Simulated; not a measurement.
Calculated electric field gradients for SiP2O7 with one atom moved

The cell is an entry of the Crystallography Open Database (COD), relaxed with PBE at fixed cell and then changed (atom 13 (O) moved by 0.15 Å).

```
Si P O
1.0
     4.30420    0.00000    0.00000
     0.00000    7.15050    0.00000
    -1.50298    0.00000    6.11675
Si P O
2 4 14
Direct
  0.50000 0.50000 0.50000
  0.50000 0.00000 0.00000
  0.88652 0.61199 0.18372
  0.11348 0.11199 0.31628
  0.11348 0.38801 0.81628
  0.88652 0.88801 0.68372
  0.64553 0.48771 0.26007
  0.35447 0.98771 0.23993
  0.35447 0.51229 0.73993
  0.64553 0.01229 0.76007
  0.73699 0.79458 0.09056
  0.26301 0.29458 0.40944
  0.27157 0.20542 0.93396
  0.73699 0.70542 0.59056
  0.18988 0.64603 0.36284
  0.81012 0.14603 0.13716
  0.81012 0.35397 0.63716
  0.18988 0.85397 0.86284
  0.00000 0.50000 0.00000
  0.00000 0.00000 0.50000
```

Atoms are numbered from 1 in the order listed; like atoms form one site, named after its first atom.

Method: Kohn–Sham DFT, PBE, plane waves and PAW (field gradients read without the response of the frozen cores, which leaves them typically 4 to 6 % off), scalar-relativistic, 420 eV cutoff, Γ-centred 5×3×4 k-points, Fermi–Dirac smearing 0.02 eV.

C_Q = eQV_zz/h, which is 24.18 MHz for Q = 1 b and V_zz = 10²¹ V/m²; η = (V_xx − V_yy)/V_zz.

¹⁷O: I = 5/2, Q = -25.58 mb. Nuclear quadrupole moments: year-2017 set (Pyykkö).

```tsv
site	atoms (order as listed)	first shell	V_zz (10²¹ V/m²)	η	C_Q (MHz)
Si1	1	6 O at 1.75–1.80 Å	2.77	0.27	–
Si2	2	6 O at 1.75–1.80 Å	2.25	0.39	–
P3	3	4 O at 1.51–1.58 Å	4.79	0.22	–
P4	4	4 O at 1.51–1.58 Å	4.89	0.24	–
P5	5	4 O at 1.53–1.58 Å	4.60	0.44	–
P6	6	4 O at 1.51–1.58 Å	4.73	0.24	–
O7	7	1 P at 1.53 Å, 1 Si at 1.77 Å, angle 130°	12.51	0.44	-7.74
O8	8	1 P at 1.53 Å, 1 Si at 1.77 Å, angle 130°	12.75	0.36	-7.89
O9	9	1 P at 1.53 Å, 1 Si at 1.77 Å, angle 130°	12.42	0.45	-7.68
O10	10	1 P at 1.53 Å, 1 Si at 1.77 Å, angle 130°	12.46	0.44	-7.70
O11	11	1 P at 1.51 Å, 1 Si at 1.80 Å, angle 170°	14.22	0.14	-8.79
O12	12	1 P at 1.51 Å, 1 Si at 1.80 Å, angle 170°	14.27	0.14	-8.83
O13	13	1 P at 1.57 Å, 1 Si at 1.76 Å, angle 163°	15.24	0.17	-9.43
O14	14	1 P at 1.51 Å, 1 Si at 1.80 Å, angle 170°	14.27	0.14	-8.83
O15	15	1 P at 1.53 Å, 1 Si at 1.75 Å, angle 133°	12.80	0.34	-7.92
O16	16	1 P at 1.53 Å, 1 Si at 1.75 Å, angle 133°	12.67	0.37	-7.84
O17	17	1 P at 1.53 Å, 1 Si at 1.75 Å, angle 133°	13.14	0.34	-8.13
O18	18	1 P at 1.53 Å, 1 Si at 1.75 Å, angle 133°	12.71	0.35	-7.86
O19	19	2 P at 1.58 Å, angle 180°	17.49	0.04	-10.8
O20	20	2 P at 1.58 Å, angle 180°	17.35	0.05	-10.7
```

At O7, O8, O9, O10, O15 and O16 and others V_zz runs parallel to the line that joins its two neighbours (within 8°) in each case. At O11, O12, O13, O14, O19 and O20 V_zz points along the line of its two bonds (within 4°) in each case.

Si, P have no stable isotope with a ground-state quadrupole moment in the table, so no C_Q is given.

At this cell the PBE pressure is 6 GPa, so with PBE the cell would grow if it were relaxed. With the atom moved the PBE pressure is 6 GPa. The atoms aren't relaxed after the move (largest force 3.1 eV/Å).

Hardware: 1 thread of Intel Xeon Platinum 8375C CPU @ 2.90GHz (Ice Lake) (x86_64; 16 cores open to the job, memory cap 3.0 GiB, no GPU), a shared host with a load of 0.6 a core. Wall time 48 s, CPU time 48 s, peak memory 0.64 GiB.
